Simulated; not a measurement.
CsCdBiSe3: what a change of basis.ecutrho_ratio does

All numbers are calculated (PBE, no spin polarisation, no spin-orbit coupling; PAW set soft_2, 420 eV, k-mesh 6×6×2), not measured. These are the settings of the reference run.

Cell:

```
Cs Bi Cd Se
1.0
     2.20305   -8.16155    0.00000
     2.20305    8.16155    0.00000
     0.00000    0.00000   11.41486
Cs Bi Cd Se
2 2 2 6
Direct
  0.25649 0.74351 0.75000
  0.74351 0.25649 0.25000
  0.00000 0.00000 0.50000
  0.00000 0.00000 0.00000
  0.53849 0.46151 0.75000
  0.46151 0.53849 0.25000
  0.62026 0.37974 0.54972
  0.37974 0.62026 0.04972
  0.37974 0.62026 0.45028
  0.62026 0.37974 0.95028
  0.93865 0.06135 0.75000
  0.06135 0.93865 0.25000
```

The reference run of this cell is solved again as a single point with these keys changed:

| key | reference run | changed run |
| --- | --- | --- |
| basis.ecutrho_ratio | not typed | 6 |

**Question.** How does the changed run end?

**Answer.** 

| quantity | reference run | changed run |
| --- | --- | --- |
| energy, changed less reference (meV an atom) | 0 | 0.0 |
| pressure (GPa) | 0.0 | 0.0 |
| largest force (eV/Å) | 0.01 | 0.01 |
| gap on the mesh (eV) | 1.33 | 1.33 |

It took 7 iterations from the trained starting density.

Caveats: a single point, atoms not relaxed again; semilocal functionals make gaps too small and can close them.

Run times: of two timed runs behind this (inputs of 12 atoms), the shorter took 11 s of wall time and the longer 67 s, on 8 threads of Arm Neoverse V1. Of these: PBE cell relaxation, 67 s. Launch command: `dft run input.yaml --threads 8 --pin off --max-ram 14336MiB --backend cpu --events-out ev --progress --plain --runs-dir out`. The hosts were shared, so the times are rough. The program was a development build.
